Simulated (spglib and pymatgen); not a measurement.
# HgI2 in Cmc2₁

Space group Cmc2₁ (No. 36); a = 4.966 Å, b = 7.453 Å, c = 13.997 Å, α = 90.00°, β = 90.00°, γ = 90.00°

```tsv
atom	site	symmetry	x	y	z
Hg	4a	m..	0.0000	0.3435	0.0012
I	4a	m..	0.0000	0.6027	0.1311
I	4a	m..	0.0000	0.0850	0.8709
```

How many optical modes are there at Γ, of which symmetry, and which show in IR and Raman spectra?

Point group mm2, 6 atoms in the primitive cell, 18 modes. Γ = 6A1 + 3A2 + 3B1 + 6B2. Acoustic: A1 + B1 + B2. IR active: 5A1 + 2B1 + 5B2. Raman active: 5A1 + 3A2 + 2B1 + 5B2. Silent: none. (Labels as in phonopy's character tables, standard setting.)

The structure is the DFT-relaxed one (GGA, GGA+U or r2SCAN) of Materials Project entry mp-23173. By spglib and pymatgen, symprec 0.01 Å.
